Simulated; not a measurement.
With DFT-r²SCAN with PAW potentials, ScAu in the CsCl type structure (Pm-3m) relaxes to a = 3.384 Å. Against the elements it lies at -0.88 eV/atom, with no fitted shifts.

Electronic character: metallic (no gap).

The workflow started from a Materials Project entry (that database holds measured and hypothetical structures alike); the Crystallography Open Database files this formula in space group No. 221, but the cells were not matched. Whether it is the stable phase at ambient conditions was not checked. The cell was relaxed with r²SCAN under the symmetry of its start; whether a distortion lowers the energy is not shown. The run is not spin-polarised. The references are the lowest solids computed at this level, not always the standard phases. Scalar-relativistic: spin–orbit coupling is off unless named, which matters more the heavier the elements.

Potentials: the later of the program's two PAW sets.
